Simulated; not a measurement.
NbAs4Si2:
```xyz
7
Lattice="3.6646 0.0000 0.0000 -1.8323 3.1737 0.0000 0.0000 0.0000 46.0000" Properties=species:S:1:pos:R:3 pbc="T T F"
As     0.0000     2.1158    18.0842
Si     1.8323     1.0579    19.1455
As     1.8323     1.0579    21.4649
Nb     0.0000     0.0000    23.0000
As     1.8323     1.0579    24.5351
Si     1.8323     1.0579    26.8545
As     0.0000     2.1158    27.9158
```
The run is spin-polarised; directions of the spins, atom by atom: 0 0 0 ↑ 0 0 0.
Free-standing layer in the xy plane with vacuum along z and no interaction between images.

Relaxed with r²SCAN+D4.

Task: All from r²SCAN+D4 (plane waves, PAW), unless another level is named. Give the electronic character.

Result: metallic.

Task: Predict the work function.

Result: 4.98 eV.

Space group P-6m2 (MA2Z4 (prismatic core, outer Z over the empty site)-type). The layer was typed in or built on a layer type; whether it exists free-standing was not checked. Symmetry was held in the r²SCAN+D4 relaxation; its stability against distortions is not shown here. Magnetic state: ferromagnetic, the only order run, not a proven ground state. The cell computed holds one magnetic atom, so no antiferromagnetic order was within reach. Other orbital occupations within this spin state were not tried.

Potentials: the later of the program's two PAW sets.
